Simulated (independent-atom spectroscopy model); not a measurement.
**BaTiAs₂O₈: ion backscattering**

Material: BaTiAs₂O₈, density 4.063 g/cm³ (from a DFT-relaxed cell). Calculated for a thin film: kinematic factor at the mean atomic weight, Rutherford cross section in the laboratory frame with L'Ecuyer screening, area = atoms × cross section. Energy loss, isotope splitting and nuclear resonances are left out, resolution is ideal, and atoms about as light as the ion give no peak.

Input settings:

```yaml
task: "rbs"
elements: ["Ba", "Ti", "As", "O"]
counts: [1, 1, 2, 8]
density: 4.063   # g/cm^3
ion: "He"
ion_energy: 2.0   # MeV
scattering_angle: 120   # deg
```

Conditions: 2 MeV ⁴He ions, scattering angle 120°.

| energy (keV) | assignment | relative intensity | kinematic factor | cross section (b/sr) |
| --- | --- | --- | --- | --- |
| 927 | O | 15.3 | 0.4635 | 0.137 |
| 1555 | Ti | 15.4 | 0.7776 | 1.10 |
| 1704 | As | 69.7 | 0.8518 | 2.49 |
| 1832 | Ba | 100.0 | 0.9162 | 7.14 |

Q: How do the shares of the listed intensity compare with the atomic fractions?

A: Ba: 49.9 % of the intensity, 8.3 % of the atoms; As: 34.8 % of the intensity, 16.7 % of the atoms; Ti: 7.7 % of the intensity, 8.3 % of the atoms; O: 7.7 % of the intensity, 66.7 % of the atoms. The Rutherford cross section grows roughly as Z².
